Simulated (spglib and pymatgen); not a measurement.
This cell was written in a non-standard basis with a shifted origin.

```xyz
12
Lattice="-3.5614 0.0000 38.9903 3.5614 0.0000 0.0000 -5.3421 3.0842 0.0000" Properties=species:S:1:pos:R:3 pbc="T T T"
Mo    -1.2907     1.7171    10.5176
Mo    -6.6328     2.7452    27.4909
Mo    -4.8520     1.7171    34.8288
Mo    -3.0714     2.7452     3.1797
Te    -3.0714     2.7452     8.7252
Te    -4.8520     1.7171    29.2833
Te    -6.6328     2.7452    36.6208
Te    -1.2907     1.7171     4.9709
Te    -4.8520     1.7171    25.7020
Te    -1.2907     1.7171     1.3877
Te    -6.6328     2.7452    33.0376
Te    -3.0714     2.7452    12.3065
```

What is the symmetry of this crystal? Give space group, standard cell and sites.

Trigonal, point group -3m, Pearson symbol hP12; the primitive cell holds 12 atoms. Sites, in one of the equivalent choices of origin:

Space group P-3m1 (No. 164); a = b = 3.5614 Å, c = 38.9903 Å, α = β = 90.00°, γ = 120.00°

| atom | site | symmetry | x | y | z |
|---|---|---|---|---|---|
| Te | 2d | 3m. | 0.6667 | 0.3333 | 0.1401 |
| Te | 2d | 3m. | 0.3333 | 0.6667 | 0.2364 |
| Te | 2d | 3m. | 0.3333 | 0.6667 | 0.3282 |
| Te | 2d | 3m. | 0.6667 | 0.3333 | 0.0482 |
| Mo | 2d | 3m. | 0.6667 | 0.3333 | 0.2823 |
| Mo | 2d | 3m. | 0.3333 | 0.6667 | 0.0941 |

The structure is the DFT-relaxed one (GGA, GGA+U or r2SCAN) of Materials Project entry mp-1030319. (spglib and pymatgen; tolerance 0.01 Å.)
